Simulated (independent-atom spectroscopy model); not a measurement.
Ion backscattering of InGaCu₂Te₂Se₂

Material: InGaCu₂Te₂Se₂, density 5.56 g/cm³ (from a DFT-relaxed cell). Calculated for a thin film: kinematic factor at the mean atomic weight, Rutherford cross section in the laboratory frame with L'Ecuyer screening, area = atoms × cross section. Energy loss, isotope splitting and nuclear resonances are left out, resolution is ideal, and atoms about as light as the ion give no peak.

Conditions: 2 MeV ⁷Li ions, scattering angle 170°.

```tsv
energy (keV)	assignment	relative intensity	kinematic factor	cross section (b/sr)
1288	Cu	30.8	0.6440	2.41
1340	Ga	17.6	0.6698	2.77
1404	Se	42.6	0.7021	3.34
1569	In	44.4	0.7844	6.96
1607	Te	100.0	0.8037	7.84
```
